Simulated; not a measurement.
Sc started on a Si site and Sc started on a Si site, 4.50 Å apart on the ideal sites in diamond Si, 64 atoms, charge 0

Method: DFT, PBEsol, PAW, plane waves.

Command:

```sh
dft run in.yaml --threads 2 --pin off --max-ram 30400MiB --runs-dir r --events-out ev --progress --plain --backend cuda --devices 0, --max-vram 18GiB
```

The input less its lattice and atoms:

```yaml
crystal:
  symmetry: { detect: false }
kpoints:
  mp_grid: { grid: [1, 1, 1], shift: [0.25, 0.25, 0.25] }
hamiltonian:
  xc: pbesol
scf:
  occupations: { method: fermi_dirac, width: 0.01 }
relax:
  f_tol: 0.03
  max_steps: 80
  escape_saddle: false
  adjacent_minimum: "off"
output:
  forces: true
  eigenvalues: true
  populations: true
  write_density: true
  write_potential: true
  elf: true
  volumetric_format: npy
```

Start:

```xyz
64
Lattice="10.8656 0.0000 0.0000 0.0000 10.8656 0.0000 0.0000 0.0000 10.8656" Properties=species:S:1:pos:R:3 pbc="T T T"
Si    0.0039   10.8650    0.0243
Si   10.8635    0.0001    5.4274
Si   10.8549    5.4223   10.8629
Si   10.8309    5.3993    5.4384
Si    5.4419    0.0143   10.8450
Si    5.4403    0.0086    5.4110
Si    5.4406    5.4370   10.8651
Si    1.3529    1.3482    1.3616
Si    1.3796    1.3657    6.7817
Si    1.3780    6.7482    1.3581
Si    6.7841    1.3767    1.3849
Si    6.7746    1.3250    6.8101
Si    6.7956    6.7785    1.3470
Si    6.7825    6.7920    6.8013
Si    2.7089    2.7022    0.0239
Si    2.6917    2.7089    5.4186
Si    2.7128    8.1422   10.8647
Si    2.7057    8.1433    5.4131
Si    8.1527    2.7222   10.8654
Si    8.1183    2.7059    5.4155
Si    8.1617    8.1395   10.8574
Si    8.1354    8.1685    5.4179
Si    4.0448    4.0650    1.3851
Si    4.0903    4.0594    6.8160
Si    4.0940    9.5102    1.3530
Si    4.0899    9.5351    6.7822
Si    9.4989    4.0397    1.3736
Si    9.5351    4.0513    6.7784
Si    9.4865    9.5224    1.3727
Si    9.5061    9.5170    6.7978
Si    2.7387    0.0276    2.7177
Si    2.7103   10.8439    8.1092
Si    2.6784    5.4267    2.7231
Si    2.6932    5.4235    8.1433
Si    8.1619    0.0216    2.7052
Si    8.1663   10.8652    8.0924
Si    8.1405    5.4202    2.6960
Si    8.1411    5.4621    8.1255
Si    4.0952    1.3387    4.0882
Si    4.0308    1.3508    9.5213
Si    4.0726    6.8321    4.0740
Si    4.0918    6.8193    9.5303
Si    9.5200    1.3948    4.0892
Si    9.5059    1.3924    9.5129
Si    9.4969    6.7702    4.0396
Si    9.4651    6.7984    9.5292
Si    0.0096    2.7031    2.7296
Si   10.8537    2.7346    8.1689
Si    0.0149    8.1137    2.6789
Si    0.0296    8.1609    8.1703
Si    5.4423    2.7019    2.7434
Si    5.4501    2.7248    8.1475
Si    5.4443    8.1520    2.7119
Si    5.4309    8.1125    8.1415
Si    1.3697    4.0447    4.0798
Si    1.3446    4.0824    9.5055
Si    1.3584    9.5085    4.0968
Si    1.3734    9.5086    9.5140
Si    6.7755    4.0744    4.0947
Si    6.7787    4.0814    9.5206
Si    6.7968    9.5043    4.0662
Si    6.7992    9.4883    9.5246
Sc    5.4523    5.4309    5.4447
Sc    1.3742    6.8175    6.7813
```

Steps:

```csv
step,energy less the first (eV),largest force component (eV/Å)
start,0.000,2.390
1,-2.810,0.739
2,-3.351,0.471
3,-3.607,0.295
4,-3.821,0.340
5,-4.011,0.226
6,-4.149,0.256
7,-4.313,0.352
8,-4.427,0.208
9,-4.458,0.056
10,-4.460,0.024
```

A structure on the way, about -4.01 eV from the start:

```
Si Sc
1.0
    10.86558    0.00000    0.00000
     0.00000   10.86558    0.00000
     0.00000    0.00000   10.86558
Si Sc
62 2
Cartesian
  0.0228 0.0189 0.0178
  10.7878 10.8357 5.4738
  10.7866 5.4218 0.0095
  0.1877 5.6361 5.6263
  5.4472 10.8241 10.8406
  5.4870 0.0407 5.4318
  5.4735 5.4375 0.0234
  1.3525 1.3876 1.3953
  1.3110 1.3255 6.7940
  1.3109 6.7741 1.3266
  6.7692 1.3345 1.3509
  6.8749 1.3823 6.7669
  6.8795 6.7690 1.3438
  6.6025 6.5990 6.6077
  2.7417 2.6900 0.0353
  2.6792 2.6753 5.4370
  2.6909 8.1275 10.8527
  3.0291 8.5838 4.9600
  8.1694 2.7049 0.0393
  8.2299 2.7591 5.4414
  8.1436 8.1391 10.8212
  8.0837 8.0518 5.4569
  4.1080 4.0743 1.3643
  3.8357 3.6548 7.2341
  4.0490 9.5172 1.3225
  4.1391 9.5503 6.7988
  9.5158 4.0684 1.4155
  9.5808 4.1615 6.7709
  9.4900 9.5081 1.3253
  9.4173 9.4641 6.7911
  2.7157 0.0114 2.7177
  2.6898 10.8434 8.1399
  2.6896 5.4308 2.6620
  2.7025 5.2413 8.3726
  8.1810 0.0273 2.7157
  8.1194 10.8460 8.1485
  8.1977 5.4503 2.7587
  8.0818 5.4402 8.0613
  4.0946 1.3665 4.0803
  4.0710 1.3093 9.5245
  4.0580 7.0455 3.6973
  4.0871 6.7553 9.5421
  9.5399 1.3786 4.0900
  9.4854 1.3310 9.5137
  9.5625 6.7600 4.1561
  9.4338 6.7298 9.4870
  0.0570 2.7611 2.7772
  10.8224 2.7010 8.1411
  10.8069 8.1131 2.6871
  10.7237 8.1459 8.1901
  5.4902 2.7297 2.7346
  5.5743 2.6036 8.2542
  5.6099 8.2751 2.5577
  5.4403 8.0492 8.0806
  1.3506 4.1709 4.1673
  1.2468 3.9701 9.6325
  1.2057 9.5796 3.9991
  1.3008 9.4871 9.5034
  6.8617 4.0957 4.1052
  6.8453 4.0901 9.5395
  6.8513 9.5277 4.0974
  6.7453 9.4546 9.4576
  4.7341 5.0983 5.2623
  1.9567 7.2749 6.9452
```

End:

```
Si Sc
1.0
    10.86558    0.00000    0.00000
     0.00000   10.86558    0.00000
     0.00000    0.00000   10.86558
Si Sc
62 2
Direct
  0.00237 0.00292 0.00259
  0.99147 0.99802 0.49804
  0.99120 0.49910 0.00004
  0.03092 0.53347 0.53331
  0.50053 0.99880 0.99619
  0.50458 0.00341 0.49871
  0.50482 0.49891 0.00457
  0.12695 0.12877 0.12854
  0.11882 0.12134 0.62202
  0.12009 0.62248 0.12268
  0.62415 0.12412 0.12347
  0.63831 0.12412 0.62023
  0.63759 0.62214 0.12455
  0.60632 0.60651 0.60649
  0.24930 0.24917 0.99828
  0.24903 0.24241 0.49608
  0.24543 0.74321 0.99302
  0.26088 0.75153 0.47089
  0.75569 0.24866 0.00497
  0.75061 0.26459 0.49817
  0.74987 0.75062 0.99544
  0.74237 0.74031 0.49916
  0.37778 0.37094 0.12380
  0.36567 0.31652 0.66225
  0.36947 0.87469 0.11560
  0.37748 0.87379 0.61468
  0.87490 0.37524 0.13586
  0.88437 0.38807 0.61937
  0.87508 0.87457 0.12269
  0.86544 0.87184 0.62071
  0.24914 0.99799 0.24845
  0.24550 0.99336 0.74278
  0.25099 0.49850 0.24485
  0.25941 0.47019 0.75479
  0.75545 0.00508 0.24818
  0.74968 0.99556 0.75001
  0.74922 0.49895 0.26517
  0.74352 0.50031 0.74032
  0.37850 0.12284 0.37007
  0.36969 0.11947 0.87126
  0.37765 0.65372 0.32743
  0.37818 0.61488 0.87464
  0.87596 0.13503 0.37444
  0.87482 0.12281 0.87419
  0.88419 0.61960 0.38804
  0.86659 0.62165 0.87227
  0.01116 0.25870 0.25831
  0.99489 0.24953 0.74540
  0.99497 0.74561 0.24960
  0.98293 0.74804 0.74719
  0.50646 0.25189 0.25155
  0.52530 0.23172 0.76443
  0.52148 0.76704 0.22862
  0.49888 0.74084 0.74079
  0.12690 0.39183 0.39122
  0.11522 0.36906 0.87907
  0.11742 0.87691 0.36933
  0.11442 0.87264 0.87217
  0.60351 0.38951 0.39038
  0.63336 0.37706 0.88042
  0.63219 0.87977 0.37507
  0.61876 0.87014 0.86980
  0.40064 0.49715 0.50602
  0.19823 0.68433 0.68519
```

The run converged.

Time: 2.4 min of wall time on one NVIDIA H100 with 2 processor threads, on a host shared with other runs; peak host memory 1.4 GiB.

**Question.** How much energy did the relaxation gain, and which atom moved most?

**Answer.** 4.46 eV in 10 steps, from a start with small random displacements; atom 64 (Sc) moved 1.20 Å, the median atom 0.11 Å (drift of the whole cell removed).

The one k point has no symmetry partners, which can distort the end along one axis.
